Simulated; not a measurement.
**From the elastic tensor of MoRu to moduli and sound speeds**

Method: DFT PBE, scalar-relativistic, plane waves, PAW. Plane waves to 420 eV; Γ-centred k mesh 20×20×16; Fermi-Dirac smearing of 0.15 eV. No spin polarisation.

Space group P4/mmm (No. 123), tetragonal, a = 2.775 Å, c = 3.850 Å. Mo has 8 Ru at 2.75 Å and 4 Mo at 2.78 Å; around Ru lie 8 Mo at 2.75 Å and 4 Ru at 2.78 Å.

It was reached by relaxing an invented guess, and it needn't be the stable form of this composition. In a metal, frequencies and elastic constants depend on the k mesh and the smearing, soft modes and shear constants most.

Relaxed-ion constants (GPa, on the Cartesian axes of the calculation):
```
479.6 118.1 222.6   0.0   0.0   0.0
118.1 479.6 222.6   0.0   0.0   0.0
222.6 222.6 393.6   0.0   0.0   0.0
  0.0   0.0   0.0 150.2   0.0   0.0
  0.0   0.0   0.0   0.0 150.2   0.0
  0.0   0.0   0.0   0.0   0.0  71.5
```

Density 11.033 g/cm³; 2 atoms in 29.65 Å³.

```
Bulk modulus, Voigt / Reuss / Hill          : 275.5 / 275.3 / 275.4 GPa
Shear modulus, Voigt / Reuss / Hill         : 127.0 / 111.2 / 119.1 GPa
Young's modulus                             : 312 GPa
Poisson ratio                               : 0.311
Pugh ratio B/G                              : 2.31 (over 1.75, the rule of thumb for ductile)
Universal anisotropy index                  : 0.71
Longitudinal and transverse sound speeds    : 6274 and 3286 m/s
Debye temperature from the mean sound speed : 445 K
```

A run of the PBE elastic-constant calculation behind this (2 atoms in its input) took 9.4 min of wall time on one thread of Arm Neoverse V1, with a peak memory of 1.2 GiB. Launch command: `dft run input.yaml --threads 1 --pin off --max-ram 2560MiB --backend cpu --events-out ev --progress --plain --runs-dir out`. The host was shared, so the time is rough. The program was a development build.
